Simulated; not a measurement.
Formation energies at 0 K from DFT-PBEsol with PAW potentials, against the elements in the same set-up, with no fitted corrections:

```
phase                                    ΔH_f (eV/atom)
---------------------------------------  --------------
W2N, P4/mmm (W on 1a, W on 1d, N on 1c)          -0.141
W3N4, Pm-3m (N on 1b, N on 3d, W on 3c)          -0.228
WN, NiAs type                                    -0.384
```

Is WN2, P-6m2 (W on 1f, N on 2g) stable against these phases and the elements? Estimate its formation energy too.

Its ΔH_f is -0.472 eV/atom. The lowest competing mixture is 0.67 WN + 0.33 N (fractions of atoms) at -0.256 eV/atom, so it lies 216 meV/atom below it and is stable within this set. The full set behind this holds at least three quarters of the ordered compounds of these elements in the selection from the Crystallography Open Database that was checked; others could change the result.

Constructed cells (a structure type filled with these elements, in neither database checked): W2N, P4/mmm (W on 1a, W on 1d, N on 1c). Typed or built starts, not in the databases checked: WN, NiAs type. Standing as an ambient phase not checked: WN2, P-6m2 (W on 1f, N on 2g); W3N4, Pm-3m (N on 1b, N on 3d, W on 3c). Began spin-polarised and lost the moments: WN, NiAs type. Unstable at this level: W3N4, Pm-3m (N on 1b, N on 3d, W on 3c). All cells were relaxed under the symmetry of their starts (and spin orders); stability against distortions was not tested throughout. Rows with no word on spin ran without spin polarisation. Spin–orbit coupling is left out wherever it is not named.

Potentials: the later of the program's two PAW sets.

Formation energies count from the lowest solids of the elements computed at the same level, not from gases.
